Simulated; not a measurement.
Relaxed-ion elastic tensor of GdN (rock salt, Fm-3m) in GPa (Voigt order), r²SCAN in a plane-wave PAW code; density 9.24 g/cm³, 15.38 Å³ per atom.

```csv
,1,2,3,4,5,6
1,310,82.8,82.8,0.0,0.0,0.0
2,82.8,310,82.8,0.0,0.0,0.0
3,82.8,82.8,310,0.0,0.0,0.0
4,0.0,0.0,0.0,113,0.0,0.0
5,0.0,0.0,0.0,0.0,113,0.0
6,0.0,0.0,0.0,0.0,0.0,113
```

Is the crystal mechanically stable?

Yes: the smallest eigenvalue of C is 113 GPa.

Work out the Voigt, Reuss and Hill averages.

K_V = 159, K_R = 159, K_H = 159; G_V = 113, G_R = 113, G_H = 113 GPa.

Give Young's modulus, Poisson's ratio, Pugh's ratio and the universal anisotropy index.

E = 9KG/(3K + G) = 274 GPa; ν = 0.21; K/G = 1.40 (brittle by the Pugh limit of 1.75); A_U = 5G_V/G_R + K_V/K_R − 6 = 0.00.

Estimate the sound speeds and the Debye temperature.

v_l = √((K + 4G/3)/ρ) = 5790 m/s, v_t = √(G/ρ) = 3500 m/s, mean 3870 m/s; Θ = (h/k)(3n/4πV)^(1/3) v_m = 463 K.

Symmetry was held in the r²SCAN relaxation. Spin order of the final state: ferromagnetic, chosen from 3 collinear starts compared on coarse meshes (ties went to the first, and starts can fall back to one state), not a proven ground state. Caveat: open 4f shells can settle in a state that is not the lowest. Other orbital occupations within this spin state were not tried. No Hubbard U is applied. As this level gives no gap, shear constants depend on the k-mesh and smearing (Fermi–Dirac, 0.1 eV here). Scalar-relativistic: spin–orbit coupling is off unless named, which matters more the heavier the elements.

Potentials: the later of the program's two PAW sets.
